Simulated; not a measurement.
The following input was run with an electronic-structure code.

```yaml
crystal:
  lattice:
    - [5.4543082769, 0.0119971864, 0.0008607847]
    - [-2.7167642703, 4.6975832511, 0.0077230917]
    - [0.0010756083, 0.011764466, 6.8514905474]
  atoms:
    - { symbol: In, position: [0.6384082424, 0.3449663972, 0.2651475214] }
    - { symbol: In, position: [0.3804290577, 0.692418235, 0.7216298215] }
    - { symbol: In, position: [0.0138855175, -0.0196796241, 0.4775472172] }
    - { symbol: In, position: [0.0412922944, 0.0023824171, 0.0360755856] }
    - { symbol: Sb, position: [0.6221000641, 0.3287852776, 0.7351544473] }
    - { symbol: Sb, position: [0.3038829652, 0.6511272972, 0.2644468946] }
basis:
  ecutwfc: 420
kpoints:
  mp_grid: { grid: [8, 8, 6] }
hamiltonian:
  xc: pbe
scf:
  occupations: { method: gaussian, width: 0.1 }
output:
  forces: true
  stress: true
  eigenvalues: true
  populations: true
```

It can be run as
```bash
dft run input.yaml --threads 1 --pin off --backend cpu --events-out ev --progress --plain --runs-dir out  # memory cap (--max-ram) not shown
```

Level of theory: DFT PBE, scalar-relativistic, plane waves, PAW.

From the run's log, abridged (final results; tables in files aren't shown):

```
SCF 1 converged in 8 iterations: F = -35359.950717 eV  dr2 = 1.38e-8
SCF converged after 8 iterations
Free energy (F): -35359.950717 eV
Harris-Foulkes:  -35359.950717 eV  (|F-HF|=9.71e-9)
Internal energy: -35359.940751 eV  (E = F + TS)
E sigma→0 (E₀):  -35359.945734 eV
Entropy (-TS):   -0.009967 eV (-1.661 meV/atom)
Fermi energy:    9.246633 eV
--- Per-component energies (eV) ---
  E_band       = -497.500853
  E_kinetic    = 1375.780351
  E_local      = -7861.996047  (includes V_loc(G=0)·N_el)
  E_nonlocal   = 2188.572797
  E_hartree    = 3286.387561
  E_xc         = -1139.761097
  E_vxc        = -590.679148  (∫ρ·V_xc dr)
  E_paw        = -25757.638550  (= ΣΔE_a)
  E_vpaw       = -2181.946797  (= ΣTr[D̂ρ^β])
  E_aug_tail   = 0.000099  (compensation charges beyond the density's cutoff)
  E_ewald      = -7451.285865
  E_smearing   = -0.009967  (= −TS)
--- Forces (eV/Å), atoms counted from 1 ---
  atom   1  In     0.58092757    -0.16683643    -0.06427475
  atom   2  In    -0.57010911     0.04735582     0.11827388
  atom   3  In    -0.25997749     0.11682152     0.70681303
  atom   4  In    -0.23367118    -0.01659907    -0.78520156
  atom   5  Sb     0.62140702    -0.11233751     0.33339684
  atom   6  Sb    -0.13857442     0.13159516    -0.30900893
--- Stress (GPa, compression-positive) ---
        0.912207      -1.040169       0.166408
       -1.040169       0.532886      -0.000797
        0.166408      -0.000797       0.242291
  P = ⅓ Tr σ = 0.5625 GPa (5.625 kbar)
--- Band table (eV; the first three rows and the last of 196) ---
  k-point 0: bands = ["-19.6976", "-19.6919", "-19.6490", "-19.6289", "-19.6229", "-19.6195", "-19.6139", "-19.5802", "-19.5619", "-19.5584", "-5.5367", "-5.5092", "-5.4876", "-5.4525", "-5.4247", "-5.4144", "-5.3734", "-5.3670", "-5.3444", "-5.3313", "-5.3184", "-5.3136", "-5.3073", "-5.2699", "-5.2525", "-5.2420", "-5.2357", "-5.2001", "-5.1644", "-5.1408", "-1.4798", "0.3101", "3.8605", "4.5524", "5.2943", "6.3803", "6.9647", "7.3638", "7.5401", "7.8033", "8.8277", "9.1457", "9.2349", "9.3705", "9.8726", "11.0851", "11.4675", "11.5282", "12.4036", "12.6201"]
  k-point 1: bands = ["-19.6976", "-19.6919", "-19.6489", "-19.6289", "-19.6229", "-19.6195", "-19.6139", "-19.5802", "-19.5619", "-19.5584", "-5.5284", "-5.5027", "-5.4833", "-5.4504", "-5.4235", "-5.4139", "-5.3771", "-5.3703", "-5.3547", "-5.3350", "-5.3310", "-5.3066", "-5.2957", "-5.2660", "-5.2507", "-5.2415", "-5.2358", "-5.2026", "-5.1676", "-5.1489", "-1.4137", "0.1394", "3.9095", "4.6413", "5.4966", "6.4268", "6.9907", "7.2762", "7.5248", "7.6814", "8.6158", "9.0151", "9.1318", "9.4086", "10.2980", "10.7917", "11.0185", "11.8751", "12.3830", "13.1034"]
  k-point 2: bands = ["-19.6976", "-19.6919", "-19.6489", "-19.6289", "-19.6228", "-19.6195", "-19.6139", "-19.5802", "-19.5618", "-19.5583", "-5.5114", "-5.4871", "-5.4731", "-5.4449", "-5.4237", "-5.4117", "-5.3858", "-5.3767", "-5.3688", "-5.3512", "-5.3362", "-5.3013", "-5.2846", "-5.2588", "-5.2448", "-5.2395", "-5.2359", "-5.2091", "-5.1772", "-5.1633", "-1.2355", "-0.2235", "4.0262", "4.6590", "6.1505", "6.5344", "6.9581", "7.2079", "7.5156", "7.7153", "8.0285", "8.6620", "9.1221", "9.3359", "9.9598", "10.3176", "11.3081", "12.2205", "13.5652", "14.1732"]
  k-point 195: bands = ["-19.6978", "-19.6918", "-19.6490", "-19.6289", "-19.6227", "-19.6194", "-19.6144", "-19.5802", "-19.5619", "-19.5581", "-5.4995", "-5.4761", "-5.4561", "-5.4342", "-5.4196", "-5.3776", "-5.3636", "-5.3578", "-5.3474", "-5.3390", "-5.3294", "-5.3217", "-5.2977", "-5.2907", "-5.2595", "-5.2564", "-5.2459", "-5.2408", "-5.1849", "-5.1666", "-0.0788", "0.0158", "1.8649", "2.9250", "5.1157", "5.3096", "5.9937", "6.7188", "8.3717", "8.5362", "9.6552", "10.0439", "11.1663", "11.6951", "11.7562", "12.0275", "12.4378", "12.7376", "13.1320", "13.4322"]
--- Löwdin populations: 6 sites ---
  site symbol q [e]
     0     In     13.0576
     1     In     13.0613
     2     In     13.0098
     3     In     13.0004
     4     Sb     14.8809
     5     Sb     14.8388
  spilling = 0.001845 (of n_electrons = 82.000000)
```

The run converged.

Time and hardware: the PBE single point behind this (6 atoms in its input) needed 83 s of wall time on one thread (processor not recorded). The program was a development build.
